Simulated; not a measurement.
LiCrO$_{2}$:
```xyz
8
Lattice="4.8725 1.4517 0.0000 -4.8725 1.4517 0.0000 -0.7922 0.0000 4.7836" Properties=species:S:1:pos:R:3 pbc="T T T"
Li     1.8421     1.4517     3.5877
Cr    -0.3961     0.0000     2.3918
O     -1.6107     1.4517     2.9792
O      0.8186     1.4517     1.8044
Li    -2.6343     1.4517     1.1959
Cr     0.0000     1.4517     0.0000
O      3.6579     1.4517     0.5874
O     -4.4501     1.4517     4.1962
```
The run is spin-polarised; directions of the spins, atom by atom: 0 ↑ 0 0 0 ↓ 0 0.

Relaxed with PBEsol. Special points in fractions of this cell's reciprocal vectors: Γ (0.000, 0.000, 0.000); C (0.273, 0.273, 0.000); C2 (-0.273, 0.727, 0.000); Y2 (-0.500, 0.500, 0.000); M2 (-0.500, 0.500, 0.500); D (-0.265, 0.735, 0.500); D2 (0.265, 0.265, 0.500); A (0.000, 0.000, 0.500); L2 (0.000, 0.500, 0.500); V2 (0.000, 0.500, 0.000).

Question: List the band energies nearest the valence-band maximum at these points for plane-wave PAW PBEsol.

Answer: In eV from the valence-band maximum; about four levels below and three above (degenerate sets whole), none deeper than 8.9 eV; points with the same levels are listed once.

```json
[
 {"k": "Γ ↑", "below": "-2.39 -1.08 -0.81 -0.33", "above": "1.58 1.94 2.29"},
 {"k": "C ↑", "below": "-3.38 -0.73 -0.24 -0.22", "above": "1.88 2.13 2.25"},
 {"k": "Y2 ↑", "below": "-2.48 -1.28 -0.80 -0.25", "above": "1.44 1.95 2.42"},
 {"k": "M2 ↑", "below": "-3.24 -1.15 -0.45 0.00", "above": "1.29 1.99 2.25"},
 {"k": "D ↑", "below": "-3.51 -1.16 -0.82 -0.25", "above": "1.81 2.17 2.71"},
 {"k": "A ↑", "below": "-2.91 -1.02 -0.40 -0.02", "above": "1.44 2.06 2.27"},
 {"k": "L2 ↑", "below": "-3.38 -1.21 -0.77 -0.25", "above": "1.80 2.16 2.72"},
 {"k": "V2 ↑", "below": "-3.78 -0.74 -0.23 -0.18", "above": "1.86 2.15 2.22"}
]
```

Space group C2/m. The workflow started from a Materials Project entry (that database holds measured and hypothetical structures alike); the Crystallography Open Database files this formula in space group No. 166, but the cells were not matched. Its standing as an ambient phase is unchecked. The cell lies within 0.15 Å of space group R-3m, so the lower symmetry may be a remainder of the relaxation or due to the spin order. The cell was relaxed with PBEsol under the symmetry of its start, as lowered by the spin order; its stability against distortions is not shown here. Spin order of the final state: antiferromagnetic, chosen from 4 collinear starts compared on coarse meshes (ties went to the first, and starts can fall back to one state), not a proven ground state. No Hubbard U is applied. Point labels and valley counts follow the cell and symmetry of the run, lower than the named group.

Potentials: the later of the program's two PAW sets.
